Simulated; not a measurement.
## Property card for AlB2

AlB₂:
```yaml
crystal:
  lattice:
    - [2.99772, 0.00000, 0.00000]
    - [-1.49886, 2.59610, 0.00000]
    - [0.00000, 0.00000, 3.26342]
  atoms:
    - { symbol: Al, position: [0.00000, 0.00000, 0.00000] }
    - { symbol: B, position: [0.66667, 0.33333, 0.50000] }
    - { symbol: B, position: [0.33333, 0.66667, 0.50000] }
```

Space group P6/mmm (No. 191); conventional cell a = b = 2.998 Å, c = 3.263 Å, α = β = 90.00°, γ = 120.00°.

Method: PBEsol (plane waves, PAW). Structure relaxed to zero pressure with the same functional. Other levels are named where they apply.

**Cell and energy**

Volume per atom: 8.47 Å³
Density: 3.18 g/cm³
Formation energy from the elements (no fitted shifts): -0.068 eV/atom

**Electronic structure**

- Electronic character: metallic (no gap)
- Density of states at the Fermi level: 0.12 states/eV per atom (mean over ±0.08 eV)

**Mechanics**

* **Bulk modulus (Birch–Murnaghan fit)**: 183 GPa
* **Pressure derivative B′**: 4.0
* **Elastic constants (relaxed ions, GPa)**: C11 = 572, C12 = 97.9, C13 = 6.2, C33 = 396, C44 = 45.3
* **Mechanical stability**: stable (all eigenvalues of C positive)
* **Hill bulk and shear moduli**: 190 and 124 GPa
* **Young's modulus**: 306 GPa
* **Poisson's ratio**: 0.23
* **Debye temperature from the elastic constants**: 1010 K

**Phonons**

Highest zone-centre frequency: 982 cm⁻¹
Zone-centre stability: no imaginary mode at Γ

The cell was relaxed with PBEsol under the symmetry of its start. As this level gives no gap, shear constants depend on the k-mesh and smearing (Fermi–Dirac, 0.1 eV here). As this level gives no gap, phonon frequencies hold no LO–TO term and depend on the k-mesh and smearing (Fermi–Dirac, 0.1 eV here). The references are the lowest solids computed at this level, not always the standard phases.

Potentials: the earlier of the program's two PAW sets. The files were generated under PBE; for other functionals the program regenerates the frozen cores, and for LDA and PBEsol the local potential too.
